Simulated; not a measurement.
## SrH12Br2O6 — quadrupolar parameters

The cell is a COD entry, ions relaxed with PBE at fixed cell.

Space group P321 (No. 150); a = 8.2040, c = 4.1590 Å, γ = 120.00°.

| site | Wyckoff | site symmetry | x | y | z |
| --- | --- | --- | --- | --- | --- |
| Sr | 1a | 32. | 0.0000 | 0.0000 | 0.0000 |
| H2 | 6g | 1 | 0.0959 | 0.4332 | 0.9056 |
| H8 | 6g | 1 | 0.3447 | 0.2356 | 0.5136 |
| Br | 2d | 3.. | 0.3333 | 0.6667 | 0.5847 |
| O16 | 3f | .2. | 0.7839 | 0.0000 | 0.5000 |
| O19 | 3e | .2. | 0.3132 | 0.0000 | 0.0000 |

One atom of each set is listed.

All values are calculated (DFT, PBE, plane waves and PAW, scalar-relativistic, 420 eV cutoff, Γ-centred 3×3×5 k-points, Fermi–Dirac smearing 0.02 eV), not measured.

V_zz is the principal component of the electric field gradient with the largest magnitude, η = (V_xx − V_yy)/V_zz and C_Q = eQV_zz/h. ν_Q = 3|C_Q|/[2I(2I − 1)].

⁸⁷Sr: I = 9/2, Q = 305.0 mb; 2H: I = 1, Q = 2.858 mb; 81Br: I = 3/2, Q = 257.9 mb; O-17: I = 5/2, Q = -25.58 mb. Nuclear quadrupole moments: year-2017 set (Pyykkö).

Question: Which values are expected at the nuclei?

Answer: 

| site | atoms | first shell | C_Q (MHz) | η | ν_Q (MHz) |
| --- | --- | --- | --- | --- | --- |
| Sr | 1 | 9 O at 2.57–2.73 Å | 6.77 | 0.00 | 0.282 |
| H2 | 6 | 1 O at 0.98 Å; also 1 Br at 2.35 Å | 0.252 | 0.14 | 0.378 |
| H8 | 6 | 1 O at 0.99 Å | 0.246 | 0.11 | 0.368 |
| Br | 2 | 6 H at 2.35–2.38 Å; also 6 O at 3.31–3.34 Å | -42.9 | 0.00 | 21.5 |
| O16 | 3 | 2 H at 0.99 Å, angle 104°; also 2 Sr at 2.73 Å | 8.38 | 0.78 | 1.26 |
| O19 | 3 | 2 H at 0.98 Å, angle 106°; also 1 Sr at 2.57 Å | 9.25 | 0.72 | 1.39 |

An axis of threefold or higher order runs through Sr and Br, so V_zz lies along it and η is zero. At H2 and H8 V_zz points along its bond to O (within 2°) in each case. At O19 V_zz stands upright on the plane of its two bonds (within 1°).

Without spin–orbit coupling (the program notes it for Sr) the gradients can shift by some per cent, and by up to a factor of two, as the program warns. The lattice is static: at room temperature water may turn and average the couplings of its hydrogen. The entry's hydrogen positions were far off; the other atoms hardly move on relaxation.

Time and hardware: the run behind this (21 atoms in its input) took 1.7 min of wall time on 2 threads of Intel Xeon at 2.5 GHz (Skylake/Cascade Lake), with a peak memory of 0.63 GiB. Command: `dft run input.yaml --threads 2 --pin off --max-ram 5120MiB --backend cpu --events-out ev --progress --plain --runs-dir out`. The host was shared, so the time is rough. The program was a development build.
